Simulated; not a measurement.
In the unnamed program at the r²SCAN level (PAW), Ga in the orthorhombic phase (Cmcm; Ga on 8g) relaxes to a = 7.621 Å, b = 4.615 Å, c = 4.555 Å.

Electronic character: metallic (no gap).

The first step of the workflow began from a Materials Project structure, measured or hypothetical; the Crystallography Open Database files this formula in space group No. 63, but the cells were not matched. It is not the phase usual at ambient conditions (space group No. 64). The cell was relaxed with r²SCAN under the symmetry of its start; its stability against distortions is not shown here. Axis ratios of metals converge slowly with the k-mesh, so a and c are less sure than the volume. Scalar-relativistic: spin–orbit coupling is off unless named, which matters more the heavier the elements.

Potentials: the later of the program's two PAW sets.
